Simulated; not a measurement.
**SbPd, first-principles data**

SbPd:
```
SbPd
1.0
    4.10915     0.00000     0.00000
   -2.05458     3.55863     0.00000
    0.00000     0.00000     5.64935
Sb Pd
2 2
Direct
  0.33333   0.66667   0.25000
  0.66667   0.33333   0.75000
  0.00000   0.00000   0.00000
  0.00000   0.00000   0.50000
```

Space group P6_3/mmc (No. 194), NiAs type; conventional cell a = 4.109 Å, b = 4.109 Å, c = 5.649 Å, α = 90.00°, β = 90.00°, γ = 120.00°.

Method: the unnamed program at the r²SCAN level (PAW). Geometry: relaxed at this level of theory. Other levels are named where they apply.

Cell and energy:

- Volume per atom: 20.65 Å³
- Density: 9.17 g/cm³
- Formation energy from the elements (no fitted shifts): -0.43 eV/atom

Electronic structure:

Electronic character: metallic (no gap)
Density of states at the Fermi level: 0.42 states/eV per atom (mean over ±0.08 eV)

The first step of the workflow began from a Materials Project structure, measured or hypothetical; the Crystallography Open Database files this formula in space group No. 194, but the cells were not matched. Whether it is the stable phase at ambient conditions was not checked. Symmetry was held in the r²SCAN relaxation; its stability against distortions is not shown here. No spin polarisation was allowed. The references are the lowest solids computed at this level, not always the standard phases. Scalar-relativistic: spin–orbit coupling is off unless named, which matters more the heavier the elements.

Potentials: the later of the program's two PAW sets.
